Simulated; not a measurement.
Mg2BeN2 in space group I4/mmm (No. 139; Mg on 4e, Be on 2a, N on 4e) at seven volumes, r²SCAN (plane waves, PAW), shape and atoms relaxed at each. One row is withheld.

```json
[
 {"V (Å³/atom)": "9.687", "P (GPa)": "14.28", "gap on the k-mesh (eV)": "1.79"},
 {"V (Å³/atom)": "10.006", "P (GPa)": "8.78", "gap on the k-mesh (eV)": "1.69"},
 {"V (Å³/atom)": "10.325", "P (GPa)": "4.05", "gap on the k-mesh (eV)": "1.59"},
 {"V (Å³/atom)": "10.645", "P (GPa)": "0.00", "gap on the k-mesh (eV)": "1.49"},
 {"V (Å³/atom)": "10.964", "P (GPa)": "-3.48", "gap on the k-mesh (eV)": "1.39"},
 {"V (Å³/atom)": "11.283", "P (GPa)": "?", "gap on the k-mesh (eV)": "?"},
 {"V (Å³/atom)": "11.603", "P (GPa)": "-8.98", "gap on the k-mesh (eV)": "1.20"}
]
```

Fit the shown pressures and predict the withheld one.

Third-order Birch–Murnaghan: P = (3/2)B₀(x^(7/2) − x^(5/2))[1 + (3/4)(B′ − 4)(x − 1)] with x = (V₀/V)^(2/3). Least squares on the six rows gives V₀ = 10.645 Å³/atom, B₀ = 124.6 GPa, B′ = 4.14. At V = 11.283, x = 0.9619 and P = -6.43 GPa. The run itself gave -6.45 GPa.

Do the same for the gap.

A parabola in y = ln(V/V₀) gives E_g = 1.49 + (-3.3)y + (-1)y² eV; at y = 0.0582 that is 1.30 eV. The run gave 1.30 eV.

The start of the workflow was typed in or built on a structure type; neither database checked (COD, Materials Project) lists it. Its standing as an ambient phase is unchecked. Symmetry was held in the r²SCAN relaxation; its stability against distortions is not shown here.

Potentials: the earlier of the program's two PAW sets. The files were generated under PBE; for other functionals the program regenerates the frozen cores, and for LDA and PBEsol the local potential too.
